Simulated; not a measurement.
With PBEsol (plane waves, PAW), ZrO2 in the orthorhombic phase (Pca2_1; Zr on 4a, O on 4a, O on 4a) relaxes to a = 5.257 Å, b = 5.050 Å, c = 5.070 Å. O on 4a has 3 nearest neighbours from 2.03 Å (trigonal planar). Its formation energy from the elements is -3.46 eV/atom, with no fitted shifts.

The Kohn–Sham gap is 3.86 eV (indirect). The screened hybrid HSE06 puts the gap at 5.54 eV. Gap from PBEsol with spin–orbit coupling: 3.84 eV. The electron mass is 1.2, 2.1, 3.3 mₑ (principal values).

Symmetry was held in the PBEsol relaxation. No spin polarisation was allowed. The references are the lowest solids computed at this level, not always the standard phases (solids in place of the gases). Scalar-relativistic: spin–orbit coupling is off unless named, which matters more the heavier the elements.

Potentials: the later of the program's two PAW sets.
